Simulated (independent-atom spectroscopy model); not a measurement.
Model calculation of the specular X-ray reflectivity by Parratt recursion with Névot-Croce roughness and Henke factors; no beam divergence or background; θ is the grazing angle of incidence, not 2θ. Photon energy 8047.8 eV (λ = 1.5406 Å).

Question: A film of Pd lies on Si (density 2.33 g/cm³, roughness 0.92 nm). What thickness, density and surface roughness give this curve?

```
θ (°)  log₁₀ R
  0.1    -0.02
 0.15    -0.03
  0.2    -0.04
 0.25    -0.05
  0.3    -0.07
 0.35    -0.10
  0.4    -0.17
 0.45    -0.36
  0.5    -1.01
 0.55    -1.48
  0.6    -1.22
 0.65    -1.41
  0.7    -1.96
 0.75    -2.43
  0.8    -2.09
 0.85    -2.00
  0.9    -2.18
 0.95    -2.59
    1    -2.94
 1.05    -2.76
  1.1    -2.64
 1.15    -2.71
  1.2    -2.95
 1.25    -3.24
  1.3    -3.28
 1.35    -3.19
  1.4    -3.18
 1.45    -3.29
  1.5    -3.48
 1.55    -3.62
  1.6    -3.63
 1.65    -3.61
  1.7    -3.65
 1.75    -3.75
  1.8    -3.87
 1.85    -3.94
  1.9    -3.97
 1.95    -3.99
    2    -4.05
 2.05    -4.12
  2.1    -4.20
 2.15    -4.26
  2.2    -4.30
 2.25    -4.34
  2.3    -4.39
 2.35    -4.46
  2.4    -4.52
 2.45    -4.57
  2.5    -4.61
 2.55    -4.66
  2.6    -4.71
 2.65    -4.76
  2.7    -4.82
 2.75    -4.87
  2.8    -4.91
 2.85    -4.96
  2.9    -5.01
 2.95    -5.06
    3    -5.11
 3.05    -5.16
```

Answer: The curve was made with thickness 14.8 nm, density 10.44 g/cm³ and roughness 0.27 nm. In a fit the fringe spacing fixes the thickness, the fringe contrast, and the critical angle where the film's is the higher one, the density, and the decay at high angle the roughness. Three successive clear minima on this grid, from 0.75° to 1.3°, give λ/(2Δsin θ) ≈ 16 nm without a refraction correction.
